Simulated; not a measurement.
A starting guess for ZrSi:

```yaml
crystal:
  lattice:
    - [0.00000, 2.88278, 2.88278]
    - [2.88278, 0.00000, 2.88278]
    - [2.88278, 2.88278, 0.00000]
  atoms:
    - { symbol: Si, position: [0.00000, 0.00000, 0.00000] }
    - { symbol: Zr, position: [0.50000, 0.50000, 0.50000] }
```

Problem. What pressure does the unnamed program at the PBE level (PAW) find here?

Solution. -15.3 GPa.

Problem. Cell and atoms are relaxed under the start's symmetry. What changes?

Solution. The volume shrinks by 18.1 % and the energy changes by -244 meV/atom; space group Fm-3m. Structure at the end of this first relaxation, on a coarse k-mesh:
```yaml
crystal:
  lattice:
    - [0.00000, 2.69769, 2.69769]
    - [2.69769, 0.00000, 2.69769]
    - [2.69769, 2.69769, 0.00000]
  atoms:
    - { symbol: Si, position: [0.00000, 0.00000, 0.00000] }
    - { symbol: Zr, position: [0.50000, 0.50000, 0.50000] }
```

The cell is a constructed one: a structure type filled with these elements; neither database checked (COD, Materials Project) lists it. COD files the formula under space group No. 62, 63, so this cell is another polymorph or a model. Its standing as an ambient phase is unchecked. The cell was relaxed with PBE under the symmetry of its start; its stability against distortions is not shown here. The run is not spin-polarised.

Potentials: the later of the program's two PAW sets.
